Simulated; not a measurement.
B (α-B12), relaxed and computed with several functionals (plane waves, PAW).

| functional | a (Å) | c (Å) | V (Å³/atom) | gap (eV) |
|---|---|---|---|---|
| PBE | 4.899 | 12.546 | 7.24 | 1.44 |
| PBEsol | ___ | ___ | ___ | ___ |
| PBE+D3(BJ) | 4.861 | 12.463 | 7.08 | 1.37 |

Complete the blanks.


- PBEsol, a (Å): 4.876
- PBEsol, c (Å): 12.499
- PBEsol, V (Å³/atom): 7.15
- PBEsol, gap (eV): 1.34

All cells were relaxed under the symmetry of their starts (and spin orders); stability against distortions was not tested throughout.

Potentials: the later of the program's two PAW sets.

The program is a plane-wave DFT code.
